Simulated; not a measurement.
The relaxed structure here is a generated cell of Rh: the first start was made by placing the elements on the sites of a structure type, and the end was not matched to a known phase here, so it may be hypothetical. Known forms of Rh include space group No. 225.

A relaxed structure of Rh. All values below come from r2SCAN (plane waves to 500 eV, PAW, scalar-relativistic).

```
CELL_PARAMETERS angstrom
      2.70212     0.00000     0.00000
     -1.35106     2.34010     0.00000
      0.00000     0.00000     4.35491
ATOMIC_POSITIONS crystal
  Rh 0.33333 0.66667 0.25000
  Rh 0.66667 0.33333 0.75000
```

Task: Find the space group and the Wyckoff positions (tolerance 0.01 Å).

Result: Space group P6₃/mmc (No. 194); a = b = 2.7021 Å, c = 4.3549 Å, α = β = 90.00°, γ = 120.00°

```csv
atom,site,symmetry,x,y,z
Rh,2c,-6m2,0.3333,0.6667,0.2500
```

This is the hcp (Mg type).

Task: Give the shortest distances between elements (the closest pairs, up to four, under 3.6 Å).

Result: Rh–Rh 2.68 Å.

| Quantity | Result |
|---|---|
| Volume per atom | 13.77 Å³ |
| Band gap | no gap (metallic) |
| Density of states at the Fermi level | about 1.6 states/eV/atom (0.05 eV Fermi–Dirac broadening, 20×20×11 k-mesh) |

No spin polarisation in the result.

The run could not lose the symmetry of its start; a randomly shaken copy of 4 atoms returns to this structure.

All atoms sit on sites fixed by symmetry, so only the cell could relax.
